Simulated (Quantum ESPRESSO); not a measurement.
**How field gradients follow strain in NaLaS2 (R-3m)**

```
LaNaS2
1.0
    2.10852     1.21735     6.61716
   -2.10852     1.21735     6.61716
    0.00000    -2.43471     6.61716
Na La S
1 1 2
Direct
  0.50000   0.50000   0.50000
  0.00000   0.00000   0.00000
  0.74564   0.74564   0.74564
  0.25436   0.25436   0.25436
```
The geometry is a computed Materials Project entry, not a measured one. It is NaLaS2 in R-3m; whether this form has been observed was not checked. Stability against distortions was not tested. The run has no spin polarisation.

Isotropic strain: all lattice vectors are scaled together, so the volume changes by about three times as much; fractional positions kept.

Method: field gradients by a PBE PAW density (pw.x of a modified build of Quantum ESPRESSO, JTH datasets) with the all-electron reconstruction of Petrilli and co-workers, 30 Ha, k-mesh 6×6×6 through Γ. Values are those of the named site's first atom. Cores are frozen. Against all-electron runs on small test molecules, this scheme's |Vzz| missed by −3 % on S. Na, La had no test against all-electron runs. Spin–orbit coupling is left out, a limit on La. Static lattice: thermal averaging is not included.

Unchanged cell: Vzz La (a.u.) = 0.557, Vzz S (a.u.) = 0.014.

**Question.** How do these values move along the path (lattice scale factor: 0.98, 1.02)?

**Answer.** 
```tsv
lattice scale factor	Vzz La (a.u.)	Vzz S (a.u.)
0.98	0.589	0.032
1	0.557	0.014
1.02	0.530	-0.003
```

As single numbers, gradients under 0.02 a.u. lie near what cutoff and mesh leave (some 0.003 a.u. in our sweeps); these rows share cutoff and mesh counts, so their differences are steadier.
